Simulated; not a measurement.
Te:
```
CELL_PARAMETERS angstrom
      4.23079     0.00000     0.00000
      0.00000     5.68670     0.00000
      0.00000     0.00000    30.00000
ATOMIC_POSITIONS crystal
  Te 0.00000 0.00000 0.50000
  Te 0.50000 0.33729 0.53432
  Te 0.50000 0.66271 0.46568
```
Free-standing layer in the xy plane with vacuum along z and no interaction between images.

Relaxed with PBE.

Problem. All from PBE in a plane-wave PAW code, unless another level is named. Give the electron effective mass, in the valley on the Y–Γ line, 52 % of the way from Y.

Solution. 0.19 along x, 1.1 along y (mₑ).

Problem. Predict the hole effective mass, in the valley at Γ.

Solution. 0.11 along x, 0.26 along y (mₑ).

Space group P2/m (β-tellurene-type). The layer was typed in or built on a layer type; whether it exists free-standing was not checked. The cell was relaxed with PBE under the symmetry of its start; its stability against distortions is not shown here. Scalar-relativistic: spin–orbit coupling is off unless named, which matters more the heavier the elements.

Potentials: the later of the program's two PAW sets.

Edges and masses are those of Kohn–Sham bands, whose gap is no quasiparticle gap.
